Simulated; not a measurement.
HgS:
```cif
data_Hg3S3
_chemical_formula_sum 'Hg3 S3'
_space_group_name_H-M_alt 'P3221'
_space_group_IT_number 154
_space_group_name_Hall 'P 32 2"'
_cell_length_a 4.46515
_cell_length_b 4.46515
_cell_length_c 9.75935
_cell_angle_alpha 90.000
_cell_angle_beta 90.000
_cell_angle_gamma 120.000
loop_
_atom_site_label
_atom_site_type_symbol
_atom_site_symmetry_multiplicity
_atom_site_Wyckoff_symbol
_atom_site_fract_x
_atom_site_fract_y
_atom_site_fract_z
_atom_site_occupancy
Hg1 Hg 3 a 0.23069 0.23069 0.00000 1
S1 S 3 b 0.55315 0.55315 0.50000 1
```

Relaxed at zero pressure with DFT-PBE with PAW potentials.

Q: The volume is lowered by 9 % and shape and atoms relax at that volume. What pressure results, and how do the axes share the change?

A: 1.0 GPa; a -3.9 %, b -3.9 %, c -1.4 %; the energy rises by 7 meV/atom.

Q: The gap sampled on the k-mesh is 1.83 eV before. And after?

A: 1.55 eV.

Q: Give the new structure.

A: 
Space group P3₂21 (No. 154); a = b = 4.2903 Å, c = 9.6197 Å, α = β = 90.00°, γ = 120.00°

| atom | site | symmetry | x | y | z |
|---|---|---|---|---|---|
| Hg | 3a | .2. | 0.2594 | 0.2594 | 0.0000 |
| S | 3b | .2. | 0.5251 | 0.5251 | 0.5000 |

The phase is kept; no other phase was compared at this pressure.

Space group P3_221. The cell was relaxed with PBE under the symmetry of its start. The volume lies over 15 % above that of the usual cell of this phase: another minimum, or an error of the functional. A crystal of weakly bound chains computed without a dispersion correction: the cell and the soft elastic constants depend strongly on that. Spin–orbit coupling is left out wherever it is not named.

Potentials: the later of the program's two PAW sets.
